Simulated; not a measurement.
A run. Input:

Input:
```yaml
crystal:
  lattice:
    - [4.0657177844, 0.0, 0.0]
    - [2.0330139555, -2.0631507575, 5.6268828589]
    - [2.0314019569, -5.9829118483, 0.0]
  atoms:
    - { symbol: Al, position: [0.5, 0.5, 0.5] }
    - { symbol: Al, position: [0.1556823812, 0.5384487131, 0.1499813228] }
    - { symbol: Al, position: [0.8443176188, 0.4615512869, 0.8500186772] }
    - { symbol: Al, position: [0.3774100586, 0.0043322385, 0.2408883071] }
    - { symbol: Al, position: [0.6225899414, 0.9956677615, 0.7591116929] }
    - { symbol: Cu, position: [0.0, 0.0, 0.0] }
    - { symbol: Cu, position: [0.2578602572, 0.7597416946, 0.7245587411] }
    - { symbol: Cu, position: [0.7421397428, 0.2402583054, 0.2754412589] }
    - { symbol: Cu, position: [0.1087499361, 0.2279963236, 0.5545121105] }
    - { symbol: Cu, position: [0.8912500639, 0.7720036764, 0.4454878895] }
kpoints:
  mp_grid: { grid: [11, 7, 7] }
  band_path:
    path:
      - [[0.0, 0.0, 0.0], [0.5, 0.0, 0.0]]  # Γ-X
      - [[0.0, 0.5, 0.0], [0.0, 0.0, 0.0], [0.0, 0.0, 0.5]]  # Y-Γ-Z
      - [[0.5, 0.5, 0.5], [0.0, 0.0, 0.0], [0.0, 0.5, 0.5]]  # R-Γ-T
      - [[0.5, 0.0, 0.5], [0.0, 0.0, 0.0], [0.5, 0.5, 0.0]]  # U-Γ-V
    npoints: 16
hamiltonian:
  xc: r2scan
  pseudopotentials: { kind: paw }
scf:
  n_extra_bands: 20
  convergence: { dr2_threshold: 0.0000000001 }
  occupations: { method: gaussian, width: 0.1 }
checkpoint: { write: metal.run }
output:
  forces: true
  stress: true
  eigenvalues: true
  cutoff_correction: 700 eV
  dos:
    e_range: [-15.0, 12.0]
    de: 0.05
    nscf_kmesh: { grid: [17, 11, 11] }
    projected: { site_lists: { cell: [Al, Cu] } }
```

Output (shortened):

```
Pseudopotential: Al, paw, valence charge 3
Pseudopotential: Cu, paw, valence charge 19
Functional definition: r2SCAN
Crystal: 10 atoms, lattice volume = 136.873 Å³
Basis set: ecut = 500 eV, 3529 PW (Γ), exchange–correlation on 120×192×192 points (64 copies of the dense FFT grid, shifted against one another)
Bands: 75, of which v1, the nominal top of the filled ones, is band 55 counted from 1 (54 counted from 0)
Symmetry: 2 space group operations
Space group: P-1 (ITA 2), of the structure as read, at distance tolerance 5.2e-5 Å
k-points: 270 of 539
SCF iter   1: F=—  HF=-35860.708902 eV  |F-HF|=—  |Δ(HF+E_count)|=         —  Δρ=3.04e-2  dr2=8.61e-1  dr2_τ=2.94e-2  ethr=1.77e-3  ⟨swp⟩=5.1  Hψ=78632  notcnv=0  defer=1643
preconditioner: auto → Kerker (q_TF=auto, 2.631 Å⁻¹)
SCF iter   2: F=—  HF=-35860.739046 eV  |F-HF|=—  |Δ(HF+E_count)|=   3.01e-2  Δρ=1.78e-2  dr2=2.03e-1  dr2_τ=5.23e-3  ethr=7.83e-4  ⟨swp⟩=2.0  Hψ=33649  notcnv=0  defer=3518
SCF iter   3: F=—  HF=-35860.648775 eV  |F-HF|=—  |Δ(HF+E_count)|=   9.03e-2  Δρ=6.01e-3  dr2=5.67e-2  dr2_τ=1.58e-4  ethr=1.85e-4  ⟨swp⟩=2.3  Hψ=29966  notcnv=0  defer=3518
SCF iter   4: F=—  HF=-35860.635766 eV  |F-HF|=—  |Δ(HF+E_count)|=   1.30e-2  Δρ=1.70e-3  dr2=3.93e-3  dr2_τ=2.65e-5  ethr=5.15e-5  ⟨swp⟩=1.0  Hψ=23540  notcnv=0  defer=3518
SCF iter   5: F=—  HF=-35860.637399 eV  |F-HF|=—  |Δ(HF+E_count)|=   1.63e-3  Δρ=2.86e-3  dr2=7.59e-3  dr2_τ=4.25e-5  ethr=3.57e-6  ⟨swp⟩=2.0  Hψ=31256  notcnv=0  defer=3518
SCF iter   6: F=—  HF=-35860.636209 eV  |F-HF|=—  |Δ(HF+E_count)|=   1.19e-3  Δρ=4.89e-4  dr2=4.77e-4  dr2_τ=2.85e-6  ethr=3.57e-6  ⟨swp⟩=2.0  Hψ=24973  notcnv=0  defer=3518
SCF iter   7: F=—  HF=-35860.636112 eV  |F-HF|=—  |Δ(HF+E_count)|=   9.67e-5  Δρ=3.04e-4  dr2=9.41e-5  dr2_τ=2.71e-7  ethr=4.33e-7  ⟨swp⟩=2.2  Hψ=25834  notcnv=0  defer=3518
SCF iter   8: F=—  HF=-35860.636137 eV  |F-HF|=—  |Δ(HF+E_count)|=   2.54e-5  Δρ=3.86e-4  dr2=1.31e-4  dr2_τ=6.26e-7  ethr=8.56e-8  ⟨swp⟩=2.0  Hψ=25828  notcnv=0  defer=3518
SCF iter  17: F=-35860.636108 eV  HF=-35860.636108 eV  |F-HF|=4.37e-11  |Δ(HF+E_count)|=  7.28e-12  Δρ=1.64e-7  dr2=2.84e-11  dr2_τ=1.41e-13  ethr=1.00e-12  ⟨swp⟩=11.7  Hψ=102620  notcnv=0
SCF 1 converged in 17 iterations: F = -35860.636108 eV  dr2 = 2.84e-11
NSCF: frozen V_eff on 116 k-points
NSCF: frozen V_eff on 1029 k-points
SCF converged after 17 iterations
Free energy (F): -35860.636108 eV
Harris-Foulkes:  -35860.636108 eV  (|F-HF|=4.37e-11)
Internal energy: -35860.626561 eV  (E = F + TS)
E sigma→0 (E₀):  -35860.631335 eV
Entropy (-TS):   -0.009547 eV (-0.955 meV/atom)
Estimated correction to a cutoff of 700 eV: -0.005761 eV
Fermi energy:    12.317890 eV
--- Per-component energies (eV) ---
  E_band       = -2342.474275
  E_kinetic    = 1618.030962
  E_local      = -28218.549634  (includes V_loc(G=0)·N_el)
  E_nonlocal   = 2000.887070
  E_hartree    = 12715.534976
  E_xc         = -609.001290
  E_vxc        = -791.032805  (∫ρ·V_xc dr)
  E_paw        = -10736.428093  (= ΣΔE_a)
  E_vpaw       = -2436.216234  (= ΣTr[D̂ρ^β])
  E_aug_tail   = 0.000718  (compensation charges beyond the density's cutoff)
  E_vtau       = 53.335389  (kinetic-family band-sum trace: ∫τ·v_τ [+ j·A + Jᵃ·Aᵃ] dr)
  E_ewald      = -12629.295189
  E_core_change = -1.806080  (= ΣΔE_core)
  E_smearing   = -0.009547  (= −TS)
  E_closure    =  0.000000  (closes the sum)
  Σ components = -35860.636108   (vs F -35860.636108, Δ=0.00e0)
  [band-id]    e_kinetic+e_local+e_nonlocal+2·e_hartree+e_vxc+e_vpaw+e_augmentation_tail+e_vtau = -2342.474582   (vs E_band -2342.474275, Δ=-3.07e-4)
--- Forces (eV/Å), atoms counted from 1 ---
  atom   1  Al     0.00000000     0.00000000     0.00000000
  atom   2  Al     0.00023696     0.00234711    -0.00036945
  atom   3  Al    -0.00023696    -0.00234711     0.00036945
  atom   4  Al     0.00008202    -0.00017750     0.00035990
  atom   5  Al    -0.00008202     0.00017750    -0.00035990
  atom   6  Cu     0.00000000     0.00000000     0.00000000
  atom   7  Cu     0.00067471    -0.00286162    -0.00056084
  atom   8  Cu    -0.00067471     0.00286162     0.00056084
  atom   9  Cu    -0.00028444    -0.00371843     0.00130505
  atom  10  Cu     0.00028444     0.00371843    -0.00130505
  max |Σ_I F_I| component: 0.00e0 eV/Å
--- Stress (GPa, compression-positive) ---
       -0.007309      -0.003496       0.003562
       -0.003496       0.007199      -0.004210
        0.003562      -0.004210       0.006451
  P = ⅓ Tr σ = 0.0021 GPa (0.021 kbar)
--- Band table (eV; the first three rows and the last of 270) ---
  k-point 0: bands = ["-105.4572", "-105.4571", "-105.3718", "-105.3717", "-105.2681", "-61.2909", "-61.2894", "-61.2549", "-61.2540", "-61.2426", "-61.2420", "-61.2023", "-61.2014", "-61.1784", "-61.1756", "-61.1595", "-61.1585", "-61.1226", "-61.0552", …
  k-point 1: bands = ["-105.4571", "-105.4571", "-105.3718", "-105.3717", "-105.2681", "-61.2911", "-61.2892", "-61.2549", "-61.2540", "-61.2426", "-61.2420", "-61.2023", "-61.2014", "-61.1785", "-61.1755", "-61.1596", "-61.1585", "-61.1226", "-61.0552", …
  k-point 2: bands = ["-105.4571", "-105.4571", "-105.3718", "-105.3717", "-105.2681", "-61.2914", "-61.2890", "-61.2549", "-61.2540", "-61.2426", "-61.2419", "-61.2023", "-61.2014", "-61.1786", "-61.1752", "-61.1597", "-61.1584", "-61.1226", "-61.0554", …
  k-point 269: bands = ["-105.4571", "-105.4571", "-105.3718", "-105.3717", "-105.2681", "-61.2921", "-61.2898", "-61.2531", "-61.2530", "-61.2432", "-61.2431", "-61.2030", "-61.2027", "-61.1775", "-61.1751", "-61.1594", "-61.1579", "-61.1227", "-61.0553", …
```

Cost: around 12 core-minutes (rough) on shared cores.

Space group C2/m. The first step of the workflow began from a Materials Project structure, measured or hypothetical; the Crystallography Open Database files this formula in space group No. 12, but the cells were not matched. Its standing as an ambient phase is unchecked. The r²SCAN relaxation kept the symmetry of its start; its stability against distortions is not shown here. The run is not spin-polarised. Point labels and valley counts follow the cell and symmetry of the run, lower than the named group.

Potentials: the later of the program's two PAW sets.

The program is a plane-wave DFT code.
